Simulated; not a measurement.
TlBr (CsCl type, Pm-3m), a = 3.980 Å, b = 3.980 Å, c = 3.980 Å, α = 90.00°, β = 90.00°, γ = 90.00°.

Relaxed with PBE+D3(BJ).

Q: Decompose the optical modes at the zone centre into irreducible representations, and say which are infrared and Raman allowed.

A: Point group m-3m: Γ_opt = T1u. Infrared: T1u. Raman: none.

Q: Assign frequencies (DFPT, PBE+D3(BJ) (plane waves, PAW); without the LO–TO term).

A: T1u 38 cm⁻¹.

The cell was relaxed with PBE+D3(BJ) under the symmetry of its start; phonons on a q-mesh show no instability. Spin–orbit coupling is left out wherever it is not named.

Potentials: the later of the program's two PAW sets.
